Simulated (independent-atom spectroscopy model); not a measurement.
X-ray reflectivity of NbN / Si

Calculated: specular X-ray reflectivity by Parratt recursion with Névot-Croce roughness and Henke factors; no beam divergence or background; θ is the grazing angle of incidence, not 2θ. Photon energy 17479.3 eV; layers from the top.

```
layer  density (g/cm³)  thickness (nm)  roughness of its top (nm)
  NbN             8.19            23.5                       0.75
   Si             2.33       substrate                       0.96
```

(θ (°), log₁₀ R): (0.070, -0.01), (0.090, -0.01), (0.110, -0.01), (0.130, -0.01), (0.150, -0.02), (0.170, -0.05), (0.190, -0.64), (0.210, -0.83), (0.230, -1.13), (0.250, -2.39), (0.270, -1.51), (0.290, -1.71), (0.310, -2.81), (0.330, -2.31), (0.350, -2.12), (0.370, -2.55), (0.390, -3.45), (0.410, -2.77), (0.430, -2.71), (0.450, -3.17), (0.470, -3.84), (0.490, -3.29), (0.510, -3.24), (0.530, -3.66), (0.550, -4.25), (0.570, -3.82), (0.590, -3.75), (0.610, -4.09), (0.630, -4.64), (0.650, -4.36), (0.670, -4.26), (0.690, -4.52), (0.710, -5.00), (0.730, -4.91), (0.750, -4.77), (0.770, -4.96), (0.790, -5.37), (0.810, -5.44), (0.830, -5.31), (0.850, -5.43), (0.870, -5.77), (0.890, -5.94), (0.910, -5.86), (0.930, -5.93), (0.950, -6.20), (0.970, -6.43), (0.990, -6.42), (1.010, -6.46), (1.030, -6.67), (1.050, -6.91), (1.070, -6.97), (1.090, -7.02), (1.110, -7.19), (1.130, -7.41), (1.150, -7.53), (1.170, -7.59), (1.190, -7.73), (1.210, -7.94), (1.230, -8.10), (1.250, -8.19)

The reflectivity stays below one half from 0.19° on. Away from its ends the grid shows 9 minima deeper than 0.02 in log₁₀ R, and log₁₀ R is -8.2 at 1.25°.
